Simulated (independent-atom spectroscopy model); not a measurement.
Calculated thin-foil intensities (RBEB ionisation, xraylib yields and rates) for an ideal detector. Only a fixed set of main lines is modelled (Kα, Kβ; from Sc Lℓ, Lη, Lα, Lβ1-4,6,15, Lγ1-3; from Gd Mα and Mβ, which are rough), and Siegbahn partners within 80 eV are merged at their weighted mean. Lines under 0.5 % are left out. Conditions: 100 keV beam, spectrum up to 20 keV.

**Question.** Which composition gives this spectrum?

| energy (keV) | relative intensity |
| --- | --- |
| 0.525 | 100.0 |
| 0.556 | 4.2 |
| 0.568 | 1.2 |
| 0.637 | 31.5 |
| 0.648 | 9.7 |
| 0.720 | 1.9 |
| 1.902 | 1.9 |
| 1.996 | 0.56 |
| 2.166 | 50.4 |
| 2.257 | 18.1 |
| 2.329 | 4.1 |
| 2.367 | 1.2 |
| 2.664 | 0.61 |
| 5.895 | 44.5 |
| 6.490 | 6.0 |
| 16.521 | 6.4 |
| 16.615 | 12.2 |
| 18.617 | 3.1 |

In this model the signal per atom, relative to the largest, is 0.496 for the peak at 0.525, 0.882 for the peak at 5.895, 1.00 for the peak at 2.166.

A. Mn₄Nb₂O₉
B. MnNbO₄
C. Mn₃NbO₈
D. Mn₃Nb₆O₁₁

**Answer.** B. Assignments: 0.525 O Kα1,2, 0.556 Mn Lℓ, 0.568 Mn Lη, 0.637 Mn Lα1,2, 0.648 Mn Lβ1, 0.720 Mn Lβ3,4, 1.902 Nb Lℓ, 1.996 Nb Lη, 2.166 Nb Lα1,2, 2.257 Nb Lβ1, 2.329 Nb Lβ3,4, 2.367 Nb Lβ2,15, 2.664 Nb Lγ2,3, 5.895 Mn Kα1,2, 6.490 Mn Kβ1,3, 16.521 Nb Kα2, 16.615 Nb Kα1, 18.617 Nb Kβ1,3. Intensity over signal per atom gives O 100.0/0.496 ≈ 200, Mn 44.5/0.882 ≈ 50, Nb 50.4/1.00 ≈ 50, in the ratio 4 : 1 : 1.
